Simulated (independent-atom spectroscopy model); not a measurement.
GdTlSe₂: electron backscattering and penetration

Material: GdTlSe₂, density 7.257 g/cm³ (from a DFT-relaxed cell). Simulated by single-scattering Monte Carlo in a thick homogeneous target (6000 tracks per energy, so values carry statistical noise): Dirac partial-wave elastic cross sections of free atoms and continuous slowing down by the Joy-Luo formula, without straggling or secondary electrons. Tracks are followed down to 3 % of the beam energy or 100 eV, whichever is larger.

Beam tilt 70° from the normal.

```
beam (keV)  backscatter coefficient  mean exit energy / beam energy  depth holding 99 % of tracks (nm)  median deposition depth (nm)  radius holding 90 % of exits (nm)
         2                     0.62                            0.77                                 41                           7.6                                 25
         5                     0.65                            0.81                                140                            31                                 85
        25                     0.67                            0.85                               1700                           430                                910
```

Run: 0.75 s of CPU time on 1 thread of Intel(R) Xeon(R) Processor @ 2.60GHz (shared host), peak memory 0.87 GiB.
